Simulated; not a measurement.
Relaxed candidate structures of Nb2C:

A. P6/mmm (No. 191), hP9; a = b = 7.294 Å, c = 2.836 Å, α = β = 90.00°, γ = 120.00°; C 1b (0.000, 0.000, 0.500); C 2d (0.333, 0.667, 0.500); Nb 6l (0.202, 0.403, 0.000)

B. P-62m (No. 189), hP9, AFLOW prototype A2B_hP9_189_fg_bc (C22, as in Fe2P); a = 6.4436 Å, b = 6.4436 Å, c = 3.2017 Å, α = 90.00°, β = 90.00°, γ = 120.00°; Nb 3f (0.000, 0.254, 0.000); Nb 3g (0.417, 0.417, 0.500); C 1b (0.000, 0.000, 0.500); C 2c (0.333, 0.667, 0.000)

C. P-31m (No. 162), hP9; a = 5.385 Å, b = 5.385 Å, c = 4.926 Å, α = 90.00°, β = 90.00°, γ = 120.00°; Nb 6k (0.337, 0.337, 0.250); C 2d (0.333, 0.667, 0.500); C 1a (0.000, 0.000, 0.000)

Order them by energy per atom (lowest first) at the level PBEsol (plane waves to 420 eV, PAW, scalar-relativistic).

C (reference), B (+0.53 eV/atom), A (+1.26 eV/atom)

The lowest structure calculated, Pnma, oP12, is not among these; it lies 0.01 eV/atom below the lowest of them. Probably no minimum, since a slightly shaken restart fell lower: P6/mmm, hP9 (by 1.23 eV/atom, to C2/m). Each run could gain symmetry but not lose that of its start, so entries can be saddle points. All of these are generated cells (placed on structure types, drawn at random, substituted or restacked) that were not matched to a known phase here. Energies are at zero temperature and pressure, without zero-point motion. The runs use different k-meshes, so differences are rounded accordingly. No spin polarisation in the result.
